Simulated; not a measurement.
The relaxed structure here is a generated cell of Te2Mo: the first start was made by placing the elements on the sites of a structure type, and the end was not matched to a known phase here, so it may be hypothetical. Known forms of Te2Mo include space group No. 194.

A relaxed structure of Te$_{2}$Mo. Calculation: PBE (plane waves to 420 eV, PAW, scalar-relativistic).

```xyz
6
Lattice="6.6791 0.0000 0.0000 0.0000 6.6791 0.0000 0.0000 0.0000 3.6134" Properties=species:S:1:pos:R:3 pbc="T T T"
Mo     3.3395     3.3395     1.8067
Mo     0.0000     0.0000     0.0000
Te     5.2460     5.2460     1.8067
Te     1.9064     4.7726     0.0000
Te     4.7726     1.9064     0.0000
Te     1.4331     1.4331     1.8067
```

Q: Find the space group and the Wyckoff positions (tolerance 0.01 Å).

A: Space group P4₂/mnm (No. 136); a = 6.679 Å, b = 6.679 Å, c = 3.613 Å, α = 90.00°, β = 90.00°, γ = 90.00°

```json
[
 {"atom": "Mo", "site": "2a", "symmetry": "m.mm", "x": "0.0000", "y": "0.0000", "z": "0.0000"},
 {"atom": "Te", "site": "4g", "symmetry": "m.2m", "x": "0.2146", "y": "0.2146", "z": "0.5000"}
]
```

Q: Give the shortest distances between elements (the closest pairs, up to four, under 3.6 Å).

A: Mo–Te 2.70 Å.

* **Volume per atom**: 26.87 Å³
* **Band gap**: no gap (metallic)
* **Density of states at the Fermi level**: about 0.88 states/eV/atom (0.05 eV Fermi–Dirac broadening, 7×7×13 k-mesh)

No spin polarisation in the result. A magnetic state may lie lower.

The run could not lose the symmetry of its start, so the end can be a saddle point.
